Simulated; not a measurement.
## Ga₂H₆Se₃O₁₂: Field gradients at the nuclei

The cell is a structure deposited in the COD, its atoms then relaxed with PBE in this cell.

Space group R3c:H (No. 161); a = 9.2230, c = 19.9410 Å, γ = 120.00°.

| site | Wyckoff | site symmetry | x | y | z |
| --- | --- | --- | --- | --- | --- |
| Ga1 | 6a | 3. | 0.0000 | 0.0000 | 0.1219 |
| Ga3 | 6a | 3. | 0.0000 | 0.0000 | 0.3599 |
| H5 | 18b | 1 | 0.7813 | 0.6956 | 0.4117 |
| H11 | 18b | 1 | 0.9211 | 0.8071 | 0.4661 |
| Se | 18b | 1 | 0.7222 | 0.8915 | 0.7425 |
| O23 | 18b | 1 | 0.8622 | 0.3732 | 0.3982 |
| O29 | 18b | 1 | 0.8268 | 0.5239 | 0.5102 |
| O35 | 18b | 1 | 0.8621 | 0.8129 | 0.4260 |
| O41 | 18b | 1 | 0.8039 | 0.8369 | 0.8093 |

One atom of each set is listed; the run and its k-mesh use a cell of 46 atoms with edges of 8.52, 8.52, 8.52 Å.

Level of theory: DFT, PBE, plane waves and PAW, scalar-relativistic, 420 eV cutoff, Γ-centred 4×4×4 k-points, Fermi–Dirac smearing 0.02 eV.

V_zz is the principal component of the electric field gradient with the largest magnitude, η = (V_xx − V_yy)/V_zz and C_Q = eQV_zz/h.

Ga-69: I = 3/2, Q = 171.0 mb; H-2: I = 1, Q = 2.858 mb; ¹⁷O: I = 5/2, Q = -25.58 mb. Nuclear quadrupole moments: year-2017 set (Pyykkö).

```tsv
site	atoms	first shell	V_zz (10²¹ V/m²)	η	C_Q (MHz)
Ga1	2	6 O at 1.97–2.00 Å	0.48	0.00	1.97
Ga3	2	6 O at 1.96–2.03 Å	0.092	0.00	0.381
H5	6	1 O at 1.00 Å; also 1 O at 1.74 Å	2.87	0.14	0.199
H11	6	1 O at 0.98 Å; also 1 O at 2.00 Å	3.50	0.14	0.242
Se	6	3 O at 1.72–1.76 Å	-32.0	0.09	–
O23	6	1 Se at 1.76 Å, 1 Ga at 2.00 Å; also 2 H at 1.74–2.00 Å	13.14	0.33	-8.13
O29	6	1 Se at 1.72 Å, 1 Ga at 1.97 Å, angle 126°	14.02	0.31	-8.67
O35	6	2 H at 0.98–1.00 Å, 1 Ga at 2.03 Å	-14.61	0.53	9.04
O41	6	1 Se at 1.73 Å, 1 Ga at 1.96 Å, angle 123°	13.77	0.44	-8.52
```

An axis of threefold or higher order runs through Ga1 and Ga3, so V_zz lies along it and η is zero. At O23, O29 and O41 V_zz points along the shorter of its two bonds, to Se (within 10°) in each case. At H5 and H11 V_zz points along its bond to O (within 2°) in each case. 

Se has no stable isotope with a ground-state quadrupole moment in the table, so no C_Q is given.

The lattice is static: at room temperature water may turn and average the couplings of its hydrogen. 

The relaxation (10 steps) took 18 min of wall time (18 min of CPU time) and 1.8 GiB at its peak, on 1 thread of Intel Xeon Platinum 8259CL CPU @ 2.50GHz (Skylake/Cascade Lake) (x86_64; 16 cores open to the job, memory cap 3.0 GiB, no GPU), a shared host with a load of 0.3 a core.
